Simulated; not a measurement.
## NbAl2 and its competing phases

All numbers below come from an electronic-structure code, DFT PBE, scalar-relativistic, plane waves, PAW. All cells share a 420 eV cutoff and Γ-centred k meshes spaced at most about 0.3 Å⁻¹ (about 0.25 or finer for metals, 2π included). No spin polarisation.

Formation energies are uncorrected and refer to the elements' standard structures at the same level.

These are static total energies at zero pressure.

The competitors are the elements and 3 reference phases of this chemical system (from databases or known types: Nb2Al, Nb3Al, NbAl3), relaxed at the same level; other known phases may be missing.

The candidate was reached from: a relaxed cell, shaken at random and relaxed again.

```cif
data_structure
_symmetry_space_group_name_H-M 'P-1'
_symmetry_Int_Tables_number 2
_cell_length_a 2.9478
_cell_length_b 5.4852
_cell_length_c 6.5749
_cell_angle_alpha 102.710
_cell_angle_beta 94.342
_cell_angle_gamma 102.122
_cell_volume 100.56
loop_
_atom_site_label
_atom_site_type_symbol
_atom_site_symmetry_multiplicity
_atom_site_Wyckoff_symbol
_atom_site_fract_x
_atom_site_fract_y
_atom_site_fract_z
_atom_site_occupancy
Al1 Al 2 i 0.18978 0.39219 0.63848 1
Al2 Al 2 i 0.11075 0.26992 0.02913 1
Nb1 Nb 2 i 0.57388 0.05649 0.30526 1
```

Question: Is it stable, and against what?

Answer: Not stable. Its formation energy is -0.199 eV/atom. The lowest competing mixture at this composition is this:

```csv
phase,space group,source,share of atoms,ΔE_f (eV/atom)
NbAl3,I4/mmm (No. 139),Materials Project,0.8000,-0.422
Nb2Al,P4_2/mnm (No. 136),Materials Project,0.2000,-0.295
```

The mixture lies at -0.397 eV/atom, and the candidate lies 198 meV/atom above it (197 meV/atom from unrounded values). The candidate matches no cell in the subsets of the Crystallography Open Database and the Materials Project at hand. It is metastable at best. Whether it is a true minimum wasn't tested by phonons.
